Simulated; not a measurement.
Relaxed CaC$_{2}$ (space group I4/mmm):

```xyz
3
Lattice="-1.9331 1.9331 3.1964 1.9331 -1.9331 3.1964 1.9331 1.9331 -3.1964" Properties=species:S:1:pos:R:3 pbc="T T T"
Ca     0.0000     0.0000     0.0000
C      0.0000     0.0000     3.8224
C      0.0000     0.0000     2.5705
```

In each cell atom 2 (C, nearest neighbour C at 1.252 Å; its periodic images, 3.866 Å or more away, move with it) moves by s·(0.000, 0.000, -1.000) (towards the nearest neighbour), the rest being held.

Computed with r2SCAN (plane waves to 500 eV, PAW, scalar-relativistic). k mesh 10×10×10 (Γ-centred), Fermi-Dirac smearing 0.05 eV. E stands for the smeared free energy. Left out: 1 of 11 points, with atoms too close for the PAW data. CaC2 was relaxed with its symmetry unable to fall. This structure of CaC2 comes from the Materials Project and wasn't matched to a measured cell, so whether it has been observed is unchecked. The zero of ΔE is the undisplaced structure.

| s (Å) | ΔE (meV/cell) |
|---|---|
| -0.130 | 546 |
| -0.104 | 366 |
| -0.078 | 216 |
| -0.052 | 100 |
| -0.026 | 26 |
| 0.000 | 0 |
| 0.026 | 29 |
| 0.052 | withheld |
| 0.078 | 290 |
| 0.104 | 543 |

### Question
Fit a polynomial form (powers 2, 3, 4) to the given rows and predict ΔE at s = 0.052.

### Answer
Least squares on the 9 given rows: ΔE = (41040)·s² + (78700)·s³ + (89360)·s⁴, in meV/cell with s in Å; root-mean-square residual 0.3 meV/cell. At 0.052 the fit gives 123 meV/cell; the calculation gives 122 meV/cell, so the interpolation is off by 1 (+0.8 %). The quadratic term alone would give 111 meV/cell.

(A displaced cell: forces are minus the slopes of the energy, force constants its curvatures, and phonons follow from these.)
